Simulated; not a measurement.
C (diamond, space group No. 227) at seven volumes, PBEsol (plane waves, PAW), scaled uniformly. One row is withheld.

```tsv
V (Å³/atom)	P (GPa)	gap on the k-mesh (eV)
5.105	?	?
5.273	31.18	4.18
5.441	14.49	4.11
5.610	0.01	4.04
5.778	-12.59	3.98
5.946	-23.53	3.92
6.114	-33.04	3.86
```

**Question.** Fit the shown pressures and predict the withheld one.

**Answer.** P = (3/2)B₀(x^(7/2) − x^(5/2))[1 + (3/4)(B′ − 4)(x − 1)] with x = (V₀/V)^(2/3). Least squares on the six rows gives V₀ = 5.610 Å³/atom, B₀ = 450 GPa, B′ = 3.66. At V = 5.105, x = 1.0649 and P = 50.42 GPa. The run itself gave 50.39 GPa.

**Question.** Do the same for the gap.

**Answer.** A parabola in y = ln(V/V₀) gives E_g = 4.04 + (-2.2)y + (1)y² eV; at y = -0.0943 that is 4.26 eV. The run gave 4.26 eV.

Space group Fd-3m (diamond). The PBEsol relaxation kept the symmetry of its start.

Potentials: the earlier of the program's two PAW sets. The files were generated under PBE; for other functionals the program regenerates the frozen cores, and for LDA and PBEsol the local potential too.
